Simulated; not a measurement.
# Property card for two-dimensional YB

YB:
```yaml
crystal:
  lattice:
    - [3.29322, 0.00000, 0.00000]
    - [-1.64661, 2.85201, 0.00000]
    - [0.00000, 0.00000, 34.00000]
  atoms:
    - { symbol: B, position: [0.33333, 0.66667, 0.50000] }
    - { symbol: B, position: [0.66667, 0.33333, 0.50000] }
    - { symbol: Y, position: [0.00000, 0.00000, 0.55546] }
    - { symbol: Y, position: [0.00000, 0.00000, 0.44454] }
```
Free-standing layer in the xy plane with vacuum along z and no interaction between images.

Method: r²SCAN+D4 in a plane-wave PAW code. Lattice and atoms are relaxed at this level; other levels are named.

**Structure**

| Property | Result |
|---|---|
| In-plane lattice | a = 3.293 Å |
| Distance between the outermost nuclei | 3.77 Å |

**Electronic structure**

| Property | Result |
|---|---|
| Electronic character | metallic |
| Work function | 3.78 eV |
| Gap with spin–orbit coupling | none |

**Charges**

| Property | Result |
|---|---|
| Bader charges | B -0.92, Y +0.92 e |

Space group P6/mmm (hexagonal MBene M2B2-type). The layer was typed in or built on a layer type; whether it exists free-standing was not checked. The r²SCAN+D4 relaxation kept the symmetry of its start; its stability against distortions is not shown here. No spin polarisation was allowed. Scalar-relativistic: spin–orbit coupling is off unless named, which matters more the heavier the elements.

Potentials: the later of the program's two PAW sets.
